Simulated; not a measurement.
BaAg₂SnSe₄:
Space group I222 (No. 23); a = 7.059 Å, b = 7.413 Å, c = 8.319 Å, α = β = γ = 90.00°

```json
[
 {"atom": "Ba", "site": "2a", "symmetry": "222", "x": "0.0000", "y": "0.0000", "z": "0.0000"},
 {"atom": "Ag", "site": "4j", "symmetry": "..2", "x": "0.0000", "y": "0.5000", "z": "0.1777"},
 {"atom": "Sn", "site": "2c", "symmetry": "222", "x": "0.0000", "y": "0.0000", "z": "0.5000"},
 {"atom": "Se", "site": "8k", "symmetry": "1", "x": "0.2069", "y": "0.1993", "z": "0.3228"}
]
```
(The calculation used a cell of 8 atoms; values per cell refer to that cell.)

Relaxed at zero pressure with plane-wave PAW PBEsol.

### Question
The volume is lowered by 6 % and shape and atoms relax at that volume. What pressure results, and how do the axes share the change?

### Answer
2.5 GPa; a -0.2 %, b -2.5 %, c -3.4 %; the energy rises by 12 meV/atom.

### Question
Give the new structure.

### Answer

Space group I222 (No. 23); a = 7.045 Å, b = 7.229 Å, c = 8.034 Å, α = β = γ = 90.00°

```tsv
atom	site	symmetry	x	y	z
Ba	2a	222	0.0000	0.0000	0.0000
Ag	4j	..2	0.0000	0.5000	0.1820
Sn	2c	222	0.0000	0.0000	0.5000
Se	8k	1	0.2066	0.2060	0.3213
```

The phase is kept; no other phase was compared at this pressure.

The workflow started from a Materials Project entry (that database holds measured and hypothetical structures alike); the Crystallography Open Database files this formula in space group No. 23, but the cells were not matched. Whether it is the stable phase at ambient conditions was not checked. Symmetry was held in the PBEsol relaxation; whether a distortion lowers the energy is not shown. No spin polarisation was allowed. Scalar-relativistic: spin–orbit coupling is off unless named, which matters more the heavier the elements.

Potentials: the later of the program's two PAW sets.
